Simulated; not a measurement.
Starting cell, hypothetical SnO$_{2}$ (space group P4_2/nmc):

```
SnO2
1.0
    3.59271     0.00000     0.00000
    0.00000     3.59271     0.00000
    0.00000     0.00000     5.53234
Sn O
2 4
Direct
  0.00000   0.00000   0.00000
  0.50000   0.50000   0.50000
  0.00000   0.50000   0.17682
  0.00000   0.50000   0.67682
  0.50000   0.00000   0.32318
  0.50000   0.00000   0.82318
```

A phonon eigenvector at Γ is frozen into this cell: atom i moves by Q times the vector below, so Q is the largest atomic displacement, in Å. The cell is held. It is one choice among 2 degenerate patterns.

```tsv
atom	x	y	z
Sn1	0.000	0.042	0.000
Sn2	0.000	-0.042	0.000
O3	0.000	-0.028	0.000
O4	0.000	1.000	0.000
O5	0.000	0.028	0.000
O6	0.000	-1.000	0.000
```

Level of theory: PBE (plane waves to 420 eV, PAW, scalar-relativistic). k mesh 9×9×6 (Γ-centred), Fermi-Dirac smearing 0.05 eV. SnO2 was placed on the given prototype; in this space group it isn't among the measured cells at hand, so it is a hypothetical phase, unless it forms under other conditions; the measured ambient cells at hand have space group No. 136. SnO2 was relaxed with its symmetry unable to fall.

```json
[
 {"Q (Å)": "-0.100", "−dE/dQ from forces (eV/Å)": "1.390"},
 {"Q (Å)": "-0.083", "−dE/dQ from forces (eV/Å)": "1.152"},
 {"Q (Å)": "-0.067", "−dE/dQ from forces (eV/Å)": "0.918"},
 {"Q (Å)": "-0.050", "−dE/dQ from forces (eV/Å)": "0.686"},
 {"Q (Å)": "-0.033", "−dE/dQ from forces (eV/Å)": "0.456"},
 {"Q (Å)": "-0.017", "−dE/dQ from forces (eV/Å)": "0.228"},
 {"Q (Å)": "0.000", "−dE/dQ from forces (eV/Å)": "0.000"},
 {"Q (Å)": "0.017", "−dE/dQ from forces (eV/Å)": "-0.228"},
 {"Q (Å)": "0.033", "−dE/dQ from forces (eV/Å)": "-0.456"},
 {"Q (Å)": "0.050", "−dE/dQ from forces (eV/Å)": "-0.686"},
 {"Q (Å)": "0.067", "−dE/dQ from forces (eV/Å)": "-0.918"},
 {"Q (Å)": "0.083", "−dE/dQ from forces (eV/Å)": "-1.152"},
 {"Q (Å)": "0.100", "−dE/dQ from forces (eV/Å)": "-1.390"}
]
```

Q: What harmonic wavenumber does the curvature at Q = 0 give?

A: 338 cm⁻¹. E″ = 13.65 eV/Å², M = Σ mᵢ|uᵢ|² = 32.4 u, ν̃ = 521.5·√(|E″|/M).

(For displaced atoms, the force is minus the slope of the energy, and its curvature is a force constant, which sets phonon frequencies.)
